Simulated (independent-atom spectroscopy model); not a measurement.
Computed as the mass-weighted sum of elemental attenuation coefficients from the Elam tables.

Q: What fraction of a narrow beam of 8.048 keV photons passes 0.011 mm of ThSnI₆ (density 4.9 g/cm³)?

A: The formula mass is 1112 g/mol (xraylib weights).

| element | atoms | mass fraction | μ/ρ (cm²/g) | product |
| --- | --- | --- | --- | --- |
| Th | 1 | 0.2086 | 289.4 | 60.38 |
| Sn | 1 | 0.1067 | 246.2 | 26.27 |
| I | 6 | 0.6847 | 287.6 | 196.9 |

The sum is μ/ρ = 283.5 cm²/g, so μ = 1389 cm⁻¹ and the transmission is exp(−μt) = 0.217.
